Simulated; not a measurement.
GdPd:
```
GdPd
1.0
    1.89161    -5.32311     0.00000
    1.89161     5.32311     0.00000
    0.00000     0.00000     4.53937
Gd Pd
2 2
Direct
  0.86235   0.13765   0.25000
  0.13765   0.86235   0.75000
  0.58534   0.41466   0.25000
  0.41466   0.58534   0.75000
```
The run started spin-polarised and ended ferromagnetic.

Relaxed with r²SCAN. Special points in fractions of this cell's reciprocal vectors: Γ (0.000, 0.000, 0.000); Y (-0.500, 0.500, 0.000); C0 (-0.282, 0.718, 0.000); Σ0 (0.282, 0.282, 0.000); Z (0.000, 0.000, 0.500); A0 (0.282, 0.282, 0.500); E0 (-0.282, 0.718, 0.500); T (-0.500, 0.500, 0.500); S (0.000, 0.500, 0.000); R (0.000, 0.500, 0.500).

List the band energies nearest the Fermi level at these points for DFT-r²SCAN with PAW potentials.

In eV from the Fermi level; about four levels below and three above (degenerate sets whole), none deeper than 8.9 eV; points with the same levels are listed once.

| k | below | above |
|---|---|---|
| Γ ↑ | -2.93 -2.82 -2.35 -2.01 | 0.56 0.98 1.15 |
| Y ↑ | -3.06 -2.94 -2.74 -2.53 | 0.18 0.77 0.92 |
| C0 ↑ | -2.37 -1.40 -1.32 -0.81 | 0.20 0.93 1.79 |
| Z ↑ | -2.52 -2.52 -0.10 -0.10 | 1.06 1.06 1.06 1.06 |
| A0 ↑ | -1.91 -1.91 -0.30 -0.30 | 0.63 0.63 1.48 1.48 |
| T ↑ | -2.81 -2.81 -1.00 -1.00 | 1.58 1.58 2.10 2.10 |
| S ↑ | -2.23 -2.00 -0.92 -0.67 | 0.45 0.48 1.39 |
| R ↑ | -1.98 -1.98 -0.06 -0.06 | 0.70 0.70 1.09 1.09 |
| Γ ↓ | -2.88 -2.88 -2.48 -1.64 | 1.09 1.21 1.30 |
| Y ↓ | -2.95 -2.83 -2.70 -2.57 | 0.81 1.11 1.25 |
| C0 ↓ | -2.13 -0.99 -0.76 0.00 | 0.49 1.16 1.48 1.48 |
| Z ↓ | -2.84 -2.84 -2.31 -2.31 | 0.57 0.57 1.42 1.42 |
| A0 ↓ | -2.63 -2.63 -1.50 -1.50 | 0.30 0.30 1.17 1.17 |
| T ↓ | -2.45 -2.45 -0.60 -0.60 | 1.47 1.47 1.49 1.49 |
| S ↓ | -2.59 -1.86 -1.80 -0.32 | 0.08 0.57 0.92 |
| R ↓ | -2.55 -2.55 -1.60 -1.60 | 0.60 0.60 1.11 1.11 |

Space group Cmcm. The workflow started from a Materials Project entry (that database holds measured and hypothetical structures alike); the Crystallography Open Database files this formula in space group No. 63, but the cells were not matched. Its standing as an ambient phase is unchecked. Symmetry was held in the r²SCAN relaxation; whether a distortion lowers the energy is not shown. The final state is ferromagnetic, chosen from 2 collinear starts compared on coarse meshes (ties went to the first, and starts can fall back to one state), not a proven ground state. Caveat: open 4f shells can settle in a state that is not the lowest. Other orbital occupations within this spin state were not tried. No Hubbard U is applied. Scalar-relativistic: spin–orbit coupling is off unless named, which matters more the heavier the elements.

Potentials: the later of the program's two PAW sets.
